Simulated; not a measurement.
## 209Bi nuclear quadrupole resonance in Bi2Te3 under strain

Cell: a structure deposited in the COD, relaxed with PBE at fixed cell and then changed (z compressed by 2 %, ions relaxed).

```yaml
crystal:
  lattice:
    - [2.19300, 1.26613, 9.96235]
    - [-2.19300, 1.26613, 9.96235]
    - [0.00000, -2.53226, 9.96235]
  atoms:
    - { symbol: Bi, position: [0.40056, 0.40056, 0.40056] }
    - { symbol: Bi, position: [0.59944, 0.59944, 0.59944] }
    - { symbol: Te, position: [0.00000, 0.00000, 0.00000] }
    - { symbol: Te, position: [0.20843, 0.20843, 0.20843] }
    - { symbol: Te, position: [0.79157, 0.79157, 0.79157] }
```

Sites (sets of like atoms) are named by element and the number of their first atom in this list.

The numbers come from a DFT calculation (PBE, plane waves and PAW, scalar-relativistic, 420 eV cutoff, Γ-centred 12×12×12 k-points, Fermi–Dirac smearing 0.02 eV).

209Bi: I = 9/2, Q = -516.0 mb (year-2017 value). Static lattice, zero field.

Question: At which frequencies do the 209Bi NQR lines lie?

Answer: For I = 9/2 and η = 0 the lines are |C_Q|/24 times 1, 2, 3 and 4; η shifts the lowest up most.

```csv
site,atoms,V_zz (10²¹ V/m²),C_Q (MHz),η,line frequencies (MHz)
Bi,"1, 2",2.64,-32.9,0.00,"1.37, 2.74, 4.12, 5.49"
```

An axis of threefold or higher order runs through Bi, so V_zz lies along it and η is zero.

Spin–orbit coupling is left out, which by the program's warning shifts gradients at and beside heavy atoms such as Bi by some per cent, and by up to a factor of two. Newer work puts Q(²⁰⁹Bi) near −420 mb, which would lower these couplings by about a fifth. With a gap of 0.2 eV on this mesh, the gradients can still move by some per cent as the k-mesh gets denser.

Time and hardware: the run behind this (5 atoms in its input) took 3.9 min (wall time) on one thread of Intel Xeon Platinum 8259CL (Skylake/Cascade Lake), with a peak memory of 1.4 GiB. Command: `dft run input.yaml --threads 1 --pin off --max-ram 3072MiB --backend cpu --events-out ev --progress --plain --runs-dir out`. The host was shared, so the time is rough. The program was a development build.
